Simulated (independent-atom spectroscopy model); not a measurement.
Calculated by the mixture rule from the Elam, Ravel and Sieber tables (narrow beam). Densities come from database cells, mostly DFT-relaxed, and some compounds are hypothetical. Photon energy 50 keV.

Question: Order these materials by μ/ρ (cm²/g), smallest first.
A. Tb₂NiGe₆ (7.705 g/cm³)
B. MgMn₂P₂H₄O₁₀ (2.867 g/cm³)
C. DyGe₂Rh₂ (9.839 g/cm³)
D. NdAlCo₄ (7.648 g/cm³)
E. Ba₄Li₂Cd₃As₆ (5.362 g/cm³)
F. MgV₂C₄O₁₂ (2.894 g/cm³)

Answer: F (0.5331), B (0.7282), A (3.559), C (5.667), D (7.115), E (9.266).
